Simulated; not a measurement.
One crystal and one scan (energy against volume) at two levels, PBE (plane waves to 420 eV, PAW, scalar-relativistic) and PBEsol (plane waves to 420 eV, PAW, scalar-relativistic), each from its own relaxed cell and on its own mesh.

The crystal is hypothetical Te (diamond); the cell is scaled evenly about its relaxed volume V₀.

Energies are smeared free energies. Spin-orbit coupling is left out, though Te is heavy. Te was placed on the diamond prototype; in this space group it isn't among the measured cells at hand, so it is a hypothetical phase, unless it forms under other conditions. Te was relaxed with its symmetry unable to fall. Both scans cover V/V₀ from 0.900 to 1.100.

| quantity | run 1 | run 2 |
|---|---|---|
| Lattice constant a (Å) | 7.061 | 7.185 |
| Pressure at the smallest volume (GPa) | 4.0 | 3.5 |
| Energy cost of the largest compression (meV/atom) | 50 | 46 |
| Energy cost of the largest expansion (meV/atom) | 35 | 32 |
| Bulk modulus B₀ (third-order Birch-Murnaghan fit) (GPa) | 30.3 | 26.5 |
| Pressure for 5 % compression (fit) (GPa) | 1.7 | 1.5 |

Which run is which level?

Run 2 is PBE, run 1 is PBEsol. PBE gives the higher value for: lattice constant a. PBE gives the lower value for: pressure at the smallest volume; energy cost of the largest compression; energy cost of the largest expansion; bulk modulus B₀.

(A scan under strain: stresses follow from slopes of the energy per volume, elastic moduli from its curvatures.)
